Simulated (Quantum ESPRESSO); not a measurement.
```
CsPbCl3
1.0
    4.00316     2.31122     3.29556
   -4.00316     2.31122     3.29556
    0.00000    -4.62245     3.29556
Cs Pb Cl
1 1 3
Direct
  0.50000   0.50000   0.50000
  0.00000   0.00000   0.00000
  0.50000   0.01860   0.98140
  0.98140   0.50000   0.01860
  0.01860   0.98140   0.50000
```
The geometry is a computed Materials Project entry, not a measured one. It is CsPbCl3 in R32; whether this form has been observed was not checked. Stability against distortions was not tested.

A lattice sum over point charges, one formal value an element (Cs +1, Pb +2, Cl -1), with no Sternheimer factor, costs far less than a self-consistent run. Taken along the main axis of each site's self-consistent tensor, it gives:

```json
[
 {"site": "Cs (atom 1)", "V along that axis, point charges (a.u.)": "0.000"},
 {"site": "Pb (atom 2)", "V along that axis, point charges (a.u.)": "0.000"},
 {"site": "Cl (atoms 3, 4, 5)", "V along that axis, point charges (a.u.)": "0.034"}
]
```

Task: How do the values of the PAW reconstruction of the field gradient on a scalar-relativistic PBE ground state (a modified build of Quantum ESPRESSO, JTH datasets) compare?

Result: 
```json
[
 {"site": "Cs", "Vzz, PAW (a.u.)": "0.033", "PAW over point charges": "–"},
 {"site": "Pb", "Vzz, PAW (a.u.)": "-0.023", "PAW over point charges": "–"},
 {"site": "Cl", "Vzz, PAW (a.u.)": "0.865", "PAW over point charges": "25"}
]
```
  Cores are frozen. Against all-electron runs on small test molecules, this scheme's |Vzz| missed by −3 to −9 % on Cl. Cs, Pb had no test against all-electron runs. Spin–orbit coupling is left out, a limit on Cs, Pb.
